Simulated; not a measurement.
Input file for the unnamed code:

Unnamed-code input:
```yaml
crystal:
  lattice:
    - [3.3074457448, 0.0, 0.0]
    - [0.0, 3.3074457448, 0.0]
    - [0.0, 0.0, 3.3074457448]
  atoms:
    - { symbol: Ni, position: [0.0, 0.0, 0.0] }
    - { symbol: Te, position: [0.5, 0.5, 0.5] }
kpoints:
  mp_grid: { grid: [12, 12, 12] }
  band_path:
    path:
      - [[0.0, 0.0, 0.0], [0.0, 0.5, 0.0], [0.5, 0.5, 0.0], [0.0, 0.0, 0.0], [0.5, 0.5, 0.5], [0.0, 0.5, 0.0]]  # Γ-X-M-Γ-R-X
      - [[0.5, 0.5, 0.5], [0.5, 0.5, 0.0]]  # R-M
    npoints: 18
basis: { xc_grid: 2 }
hamiltonian:
  xc: pbe
  pseudopotentials: { kind: paw }
scf:
  n_extra_bands: 8
  convergence: { dr2_threshold: 0.0000000001 }
  occupations: { method: gaussian, width: 0.05 }
checkpoint: { write: metal.run }
output:
  forces: true
  stress: true
  eigenvalues: true
  cutoff_correction: 700 eV
  dos:
    e_range: [-15.0, 12.0]
    de: 0.05
    nscf_kmesh: { grid: [19, 19, 19] }
    projected: { site_lists: { cell: [Ni, Te] } }
```

Output (shortened):

```
Pseudopotentials: kind: paw
Pseudopotential: Ni, paw, valence charge 18
Pseudopotential: Te, paw, valence charge 16
Functional definition: PBE
Crystal: 2 atoms, lattice volume = 36.181 Å³
Basis set: ecut = 420 eV, 739 PW (Γ), exchange–correlation on 48×48×48 points (8 copies of the dense FFT grid, shifted against one another)
Bands: 25, of which v1, the nominal top of the filled ones, is band 17 counted from 1 (16 counted from 0)
Symmetry: 48 space group operations
Space group: Pm-3m (ITA 221), of the structure as read, at distance tolerance 3.3e-5 Å
k-points: 84 of 1728
Initial wavefunctions: pseudopotential atomic-orbital guess
Eigensolver: davidson
Functional: x = pbe(κ = 0.804, μ = 0.2195149727645171), c = pbe(β = 0.06672455060314922)
SCF iter   1: F=—  HF=-12819.118570 eV  |F-HF|=—  |Δ(HF+E_count)|=         —  Δρ=4.82e-3  dr2=4.42e-3  ethr=1.77e-3  ⟨swp⟩=5.5  Hψ=9407  notcnv=0  defer=11
all-band conjugate gradients solve this SCF's bands
preconditioner: auto → Kerker (q_TF=auto, 2.700 Å⁻¹)
SCF iter   2: F=—  HF=-12819.117460 eV  |F-HF|=—  |Δ(HF+E_count)|=   1.11e-3  Δρ=1.63e-3  dr2=6.01e-4  ethr=1.30e-5  ⟨swp⟩=2.0  Hψ=3609  notcnv=0  defer=92
SCF iter   3: F=—  HF=-12819.117415 eV  |F-HF|=—  |Δ(HF+E_count)|=   4.42e-5  Δρ=5.72e-4  dr2=1.08e-4  ethr=1.77e-6  ⟨swp⟩=1.4  Hψ=2134  notcnv=0  defer=92
SCF iter   4: F=—  HF=-12819.117393 eV  |F-HF|=—  |Δ(HF+E_count)|=   2.27e-5  Δρ=2.32e-4  dr2=2.07e-5  ethr=3.18e-7  ⟨swp⟩=2.1  Hψ=2462  notcnv=0  defer=92
SCF iter   5: F=—  HF=-12819.117393 eV  |F-HF|=—  |Δ(HF+E_count)|=   3.45e-7  Δρ=6.82e-5  dr2=1.46e-6  ethr=6.10e-8  ⟨swp⟩=1.0  Hψ=1917  notcnv=0  defer=92
SCF iter   6: F=—  HF=-12819.117396 eV  |F-HF|=—  |Δ(HF+E_count)|=   2.43e-6  Δρ=1.32e-5  dr2=4.61e-8  ethr=4.30e-9  ⟨swp⟩=2.1  Hψ=2684  notcnv=0  defer=92
SCF iter   7: F=—  HF=-12819.117396 eV  |F-HF|=—  |Δ(HF+E_count)|=   1.06e-8  Δρ=3.11e-6  dr2=1.97e-9  ethr=1.36e-10  ⟨swp⟩=2.2  Hψ=2698  notcnv=0  defer=92
SCF iter   8: F=—  HF=-12819.117396 eV  |F-HF|=—  |Δ(HF+E_count)|=   1.68e-9  Δρ=6.72e-7  dr2=1.21e-10  ethr=5.78e-12  ⟨swp⟩=2.0  Hψ=2639  notcnv=0  defer=92
SCF iter   9: F=-12819.117396 eV  HF=-12819.117396 eV  |F-HF|=0.00e0  |Δ(HF+E_count)|=  4.55e-11  Δρ=1.02e-7  dr2=2.52e-12  ethr=1.00e-12  ⟨swp⟩=8.1  Hψ=9659  notcnv=0
SCF 1 converged in 9 iterations: F = -12819.117396 eV  dr2 = 2.52e-12
NSCF: frozen V_eff on 110 k-points
NSCF: frozen V_eff on 220 k-points
SCF converged after 9 iterations
Free energy (F): -12819.117396 eV
Harris-Foulkes:  -12819.117396 eV  (|F-HF|=0.00e0)
Internal energy: -12819.115765 eV  (E = F + TS)
E sigma→0 (E₀):  -12819.116580 eV
Entropy (-TS):   -0.001631 eV (-0.815 meV/atom)
Estimated correction to a cutoff of 700 eV: -0.003945 eV
Fermi energy:    15.324764 eV
--- Per-component energies (eV) ---
  E_band       = -504.917770
  E_kinetic    = 465.975188
  E_local      = -4875.292167  (includes V_loc(G=0)·N_el)
  E_nonlocal   = 336.284607
  E_hartree    = 2351.751579
  E_xc         = -208.358355
  E_vxc        = -212.491197  (∫ρ·V_xc dr)
  E_paw        = -6301.655816  (= ΣΔE_a)
  E_vpaw       = -922.897650  (= ΣTr[D̂ρ^β])
  E_aug_tail   = 0.000349  (compensation charges beyond the density's cutoff)
  E_ewald      = -4587.821151
  E_smearing   = -0.001631  (= −TS)
  E_closure    = 0.000000  (closes the sum)
  Σ components = -12819.117396   (vs F -12819.117396, Δ=0.00e0)
  [band-id]    e_kinetic+e_local+e_nonlocal+2·e_hartree+e_vxc+e_vpaw+e_augmentation_tail = -504.917710   (vs E_band -504.917770, Δ=6.06e-5)
--- Forces (eV/Å), atoms counted from 1 ---
  atom   1  Ni     0.00000000     0.00000000     0.00000000
  atom   2  Te     0.00000000     0.00000000     0.00000000
  max |Σ_I F_I| component: 0.0 eV/Å
--- Stress (GPa, compression-positive) ---
       -0.000265       0.000000       0.000000
        0.000000      -0.000265       0.000000
        0.000000       0.000000      -0.000265
  P = ⅓ Tr σ = -0.0003 GPa (-0.003 kbar)
  The stress holds the Pulay correction. Without it, at fixed plane waves, as pw.x and ABINIT print it: P = -0.0514 GPa
  The stress includes an estimate of the error left by incomplete SCF convergence (largest component  0.0000 GPa; it does not cover the PAW one-centre terms).
--- Band table (eV; the first three rows and the last of 84) ---
  k-point 0: bands = ["-87.6345", "-48.0657", "-48.0657", "-48.0657", "-22.5454", "-22.5454", "-22.4965", "-22.4965", "-22.4965", "0.6716", "12.8850", "12.8850", "13.8653", "13.8653", "13.8653", "14.4499", "14.4499", "14.4499", "17.5893", "20.9827", "20.9827", "28.9242", "28.9242", "28.9242", "30.2416"]
  k-point 1: bands = ["-87.6345", "-48.0659", "-48.0656", "-48.0656", "-22.5453", "-22.5426", "-22.4972", "-22.4972", "-22.4965", "0.7531", "12.5664", "12.9017", "13.6580", "13.6580", "13.8667", "14.0081", "14.7441", "14.7441", "18.0811", "21.0063", "21.5152", "28.1453", "28.1453", "28.3051", "29.5800"]
  k-point 2: bands = ["-87.6345", "-48.0666", "-48.0656", "-48.0656", "-22.5450", "-22.5350", "-22.4992", "-22.4992", "-22.4963", "0.9924", "11.3923", "12.9479", "13.3656", "13.3656", "13.7904", "13.8706", "15.2931", "15.2931", "18.7064", "21.0765", "23.0477", "26.5978", "26.5978", "26.9972", "28.3656"]
  k-point 83: bands = ["-87.6341", "-48.0687", "-48.0687", "-48.0687", "-22.5181", "-22.5181", "-22.5181", "-22.4812", "-22.4812", "5.7439", "9.9538", "9.9538", "9.9538", "14.2384", "14.2384", "15.5962", "15.5962", "15.5962", "16.1724", "16.1724", "16.1724", "18.2629", "35.2571", "35.2571", "35.2571"]
  band table: 25 of 25 bands, residual norms ≤ 1.0e-3 eV
```

Cost: around 20 core-seconds (rough) on shared cores.

The start of the workflow was typed in or built on a structure type; neither database checked (COD, Materials Project) lists it. COD files the formula under space group No. 194, so this cell is another polymorph or a model. Whether it is the stable phase at ambient conditions was not checked. Symmetry was held in the PBE relaxation; its stability against distortions is not shown here. The run is not spin-polarised. Its formation energy is positive at this level, so the cell may be metastable or incomplete. Scalar-relativistic: spin–orbit coupling is off unless named, which matters more the heavier the elements.

Potentials: the later of the program's two PAW sets.

The unnamed code is a plane-wave DFT program.
